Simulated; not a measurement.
A generated cell, not matched to a known phase here, of SiBr₂: Ibam (No. 72), oI12; a = 6.589 Å, b = 7.495 Å, c = 7.079 Å, α = 90.00°, β = 90.00°, γ = 90.00°; Br 8j (0.251, 0.355, 0.000); Si 4a (0.000, 0.000, 0.250). These are PBEsol (plane waves to 420 eV, PAW, scalar-relativistic) values and carry that method's errors. Element references, the lowest calculated here: Si (Fd-3m), Br (Cmce).

What formation energy of this Ibam form of SiBr2 from the elements does PBEsol give?

-0.11 eV/atom.

A lower structure of this composition may exist.

Static energies, no anion corrections, no zero-point energy. Values are rounded to 0.01 eV/atom. Not shown to be the ambient phase of their composition (a lower form may be missing, and a cell relaxed within its start's symmetry can be a saddle point): SiBr2 (Ibam). The compounds carry no spin polarisation.
